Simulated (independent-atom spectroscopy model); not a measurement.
Gd₃CCl₃: ion backscattering

Material: Gd₃CCl₃, density 6.256 g/cm³ (from a DFT-relaxed cell). Calculated for a thin film: kinematic factor at the mean atomic weight, Rutherford cross section in the laboratory frame with L'Ecuyer screening, area = atoms × cross section. Energy loss, isotope splitting and nuclear resonances are left out, resolution is ideal, and atoms about as light as the ion give no peak.

Conditions: 1.5 MeV ⁴He ions, scattering angle 170°.

| energy (keV) | assignment | relative intensity | kinematic factor | cross section (b/sr) |
| --- | --- | --- | --- | --- |
| 379 | C | 0.24 | 0.2526 | 0.0667 |
| 956 | Cl | 7.0 | 0.6375 | 0.657 |
| 1356 | Gd | 100.0 | 0.9039 | 9.41 |

Question: How do the shares of the listed intensity compare with the atomic fractions?

Answer: Gd: 93.3 % of the intensity, 42.9 % of the atoms; Cl: 6.5 % of the intensity, 42.9 % of the atoms; C: 0.2 % of the intensity, 14.3 % of the atoms. The Rutherford cross section grows roughly as Z².
